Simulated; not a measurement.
**Phonons of Ra2PCl (space group R-3m, from a cell of Ba2PCl)**

The computed numbers are results of PBEsol, scalar-relativistic (no spin polarisation) in a plane-wave PAW code at 600 eV, Gaussian smearing of 0.05 eV. The datasets are the program's generated set soft_2.

```yaml
crystal:
  lattice:
    - [2.36567, 1.36582, 7.69064]
    - [-2.36567, 1.36582, 7.69064]
    - [0.00000, -2.73164, 7.69064]
  atoms:
    - { symbol: Ra, position: [0.24177, 0.24177, 0.24177] }
    - { symbol: Ra, position: [0.75823, 0.75823, 0.75823] }
    - { symbol: P, position: [0.50000, 0.50000, 0.50000] }
    - { symbol: Cl, position: [0.00000, 0.00000, 0.00000] }
```

The start was a prototype's sites filled with these elements, not a measured cell.

Force constants come from finite displacements in a 2×2×2 supercell (the unit cell's 6×6×6 k-mesh, folded to it); the long-range dipole term is included. Masses typed (u): Ra 226.0. Points in reciprocal vectors of this cell: Γ = (0.000, 0.000, 0.000), T = (0.500, 0.500, 0.500), H2 = (0.812, 0.188, 0.500), H0 = (0.500, -0.188, 0.188), L = (0.500, 0.000, 0.000), S0 = (0.344, -0.344, 0.000), S2 = (0.656, 0.000, 0.344), F = (0.500, 0.000, 0.500).

**Question.** Is the structure dynamically stable along this path, and where does the spectrum end?

**Answer.** Yes: no branch is imaginary beyond numerical noise. The highest frequency is 235 cm⁻¹, at Γ. Points that don't fit the supercell are interpolated. At Γ the polar modes depend on the direction of approach; the table gives the limit along the path's first leg. The lowest branch at T is only 24 cm⁻¹, so the structure is close to an instability there.

Frequencies at the named points (cm⁻¹, imaginary ones negative):
| point | ω (cm⁻¹) |
| --- | --- |
| Γ | 0 0 0 54 54 81 81 92 142 169 169 234 |
| T | 24 24 39 52 52 77 84 84 145 168 168 234 |
| H2 | 45 55 59 64 72 78 92 93 104 162 193 200 |
| H0 | 45 55 59 64 72 78 92 93 104 162 193 200 |
| L | 45 53 56 62 71 81 86 101 108 163 172 222 |
| S0 | 46 56 58 66 71 78 91 94 104 162 194 198 |
| S2 | 46 56 58 66 71 78 91 94 104 162 194 198 |
| F | 40 44 52 57 71 85 92 93 102 163 173 224 |

**Question.** What does the harmonic approximation give for the vibrational free energy, entropy and heat capacity?

**Answer.** Zero-point energy 18.6 meV/atom.
```
T (K)  F_vib (meV/atom)  S (J/K per mole of atoms)  C_V (J/K per mole of atoms)
  100               8.2                       22.2                         20.5
  200             -23.6                       37.7                         23.6
  300             -68.0                       47.4                         24.3
  400            -121.0                       54.5                         24.6
  500            -180.4                       60.0                         24.7
  600            -245.0                       64.5                         24.8
  700            -313.9                       68.3                         24.8
  800            -386.5                       71.6                         24.9
  900            -462.2                       74.6                         24.9
 1000            -540.9                       77.2                         24.9
```

The highest mode, 235 cm⁻¹, is worth 340 K. At 300 K the heat capacity has reached 98 % of the classical limit 3R = 24.9 J/K per mole of atoms: a mode at k_BT already holds 92 % of its classical share, and one at 1.5 k_BT 83 %.

 Spin–orbit coupling, which matters for such heavy elements, is left out.

Run time: the PBEsol phonon run behind this needed 35 min (wall time) on 4 threads (processor not recorded). The program was a development build.
